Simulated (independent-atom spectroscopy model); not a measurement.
## ZnSe: calculated X-ray and electron spectroscopy data

Density 5.27 g/cm³ (nominal value); formula mass 144 g/mol; mass fractions Zn 45.3 %, Se 54.7 %.

**Microprobe k-ratios.** Simulated microprobe data: single-scattering Monte Carlo (8000 tracks, Dirac elastic cross sections, Joy-Luo stopping), k-ratios against notional pure-element standards, absorption on the way out, no fluorescence or Coster-Kronig feeding. H to Be give no line.

Beam 20 keV at normal incidence, take-off angle 40°.

| line | mass share (%) | k-ratio | k / mass fraction | escaping fraction | mean depth (nm) |
| --- | --- | --- | --- | --- | --- |
| Zn Kα | 45.3 | 0.468 | 1.03 | 0.98 | 390 |
| Se Lα | 54.7 | 0.272 | 0.50 | 0.33 | 560 |

**Electron backscattering and penetration.** Simulated by single-scattering Monte Carlo in a thick homogeneous target (6000 tracks per energy, so values carry statistical noise): Dirac partial-wave elastic cross sections of free atoms and continuous slowing down by the Joy-Luo formula, without straggling or secondary electrons. Tracks are followed down to 3 % of the beam energy or 100 eV, whichever is larger.

Beam tilt 0° from the normal.

| beam (keV) | backscatter coefficient | mean exit energy / beam energy | depth holding 99 % of tracks (nm) | median deposition depth (nm) | radius holding 90 % of exits (nm) |
| --- | --- | --- | --- | --- | --- |
| 5 | 0.32 | 0.70 | 190 | 58 | 100 |
| 10 | 0.31 | 0.69 | 560 | 180 | 320 |
| 25 | 0.32 | 0.69 | 2500 | 800 | 1500 |

**Microprobe k-ratios.** Simulated microprobe data: single-scattering Monte Carlo (8000 tracks, Dirac elastic cross sections, Joy-Luo stopping), k-ratios against notional pure-element standards, absorption on the way out, no fluorescence or Coster-Kronig feeding. H to Be give no line.

Beam 15 keV at normal incidence, take-off angle 40°.

```csv
line,mass share (%),k-ratio,k / mass fraction,escaping fraction,mean depth (nm)
Zn Kα,45.3,0.473,1.04,0.99,200
Se Lα,54.7,0.333,0.61,0.47,340
```

Time and hardware: 3 timed runs behind this took 0.6 to 1.2 s of wall time each, on one thread of Intel Xeon at 2.6 GHz (Ice Lake). The hosts were shared, so the times are rough.
